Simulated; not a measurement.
**TiH5: balancing the decomposition**

Computed with DFT PBE, scalar-relativistic, plane waves, PAW. All cells share a 420 eV cutoff and Γ-centred k meshes spaced at most about 0.3 Å⁻¹ (about 0.25 or finer for metals, 2π included). No spin polarisation.

Formation energies are uncorrected and refer to the elements' standard structures at the same level (H₂ as a molecule).

These are static total energies at zero pressure. With hydrogen, zero-point motion can shift formation energies by some tens of meV/atom.

A trial structure of TiH5 (reached from: Be5Fe type (F-43m); relaxed: space group F-43m (No. 216), a = 4.857 Å) has a formation energy of 0.330 eV/atom. At its composition the lowest mixture among the elements and 6 reference phases computed alike (others may be missing) consists of these:

| phase | source | ΔE_f (eV/atom) |
| --- | --- | --- |
| H2 (gas) | element | 0.000 |
| TiH2 (I4/mmm) | Materials Project | -0.494 |

**Question.** Write the balanced decomposition and find its energy per atom, per formula unit and per mole of formula units.

**Answer.** Balancing Ti and H gives 2 TiH5 → 3 H2 + 2 TiH2. The left side holds 12 atoms, and the products take 6/12 (H2) and 6/12 (TiH2) of them. The mixture therefore lies at 6/12 × (0.000) + 6/12 × (-0.494) = -0.247 eV/atom. The reaction energy is -0.247 − (0.330) = -0.577 eV/atom. Times 6 atoms that is -3.462 eV per TiH5, and times 96.485 it is -334 kJ per mole of TiH5. Decomposition is downhill, so the trial structure is unstable against this mixture. Entropy of the gas would favour the products further at finite temperature.
